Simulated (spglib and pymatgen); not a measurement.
```cif
data_O18Ti12
_chemical_formula_sum 'Ti12 O18'
_space_group_name_H-M_alt 'R-3c :H'
_space_group_IT_number 167
_space_group_name_Hall '-R 3 2"c'
_cell_length_a 5.10683
_cell_length_b 5.10683
_cell_length_c 13.77701
_cell_angle_alpha 90.000
_cell_angle_beta 90.000
_cell_angle_gamma 120.000
loop_
_atom_site_label
_atom_site_type_symbol
_atom_site_symmetry_multiplicity
_atom_site_Wyckoff_symbol
_atom_site_fract_x
_atom_site_fract_y
_atom_site_fract_z
_atom_site_occupancy
Ti1 Ti 12 c 0.00000 0.00000 0.15547 1
O1 O 18 e 0.31439 0.31439 0.75000 1
```

Problem. Decompose the zone-centre vibrations into irreducible representations and say which are IR or Raman active.

Solution. Point group -3m, 10 atoms in the primitive cell, 30 modes. Γ = 2A1g + 3A2g + 5Eg + 2A1u + 3A2u + 5Eu. Acoustic: A2u + Eu. IR active: 2A2u + 4Eu. Raman active: 2A1g + 5Eg. Silent: 3A2g + 2A1u. (Labels as in phonopy's character tables, standard setting.)

Structure: Materials Project mp-458, relaxed with DFT. (spglib and pymatgen; tolerance 0.01 Å.)
